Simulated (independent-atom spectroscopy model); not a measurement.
## X-ray fluorescence of Ti₂AlO₄

Material: Ti₂AlO₄, density 4.238 g/cm³ (from a DFT-relaxed cell). Calculated with the Sherman equation for a thick sample under monochromatic light: primary fluorescence only, ideal detector. Only a fixed set of main lines is modelled (Kα, Kβ; from Sc Lℓ, Lη, Lα, Lβ1-4,6,15, Lγ1-3; from Gd Mα and Mβ, which are rough), and Siegbahn partners within 80 eV are merged at their weighted mean. Lines under 1 keV or 0.3 % are left out.

Input settings:

```yaml
task: "xrf"
elements: ["Ti", "Al", "O"]
counts: [2, 1, 4]
density: 4.238   # g/cm^3
photon_energy: 30.0   # keV
incidence_angle: 45   # deg
take_off_angle: 45   # deg
```

Conditions: 30 keV photons, incidence 45°, take-off 45° from the surface.

| energy (keV) | assignment | relative intensity | depth (μm) |
| --- | --- | --- | --- |
| 4.509 | Ti Kα1,2 | 100.0 | 14 |
| 4.932 | Ti Kβ1,3 | 16.6 | 18 |

The depth is the 1/e sampling depth of each line in this geometry.

No peak is listed for Al, O: its lines are not excited, lie outside the range or fall under the cut.
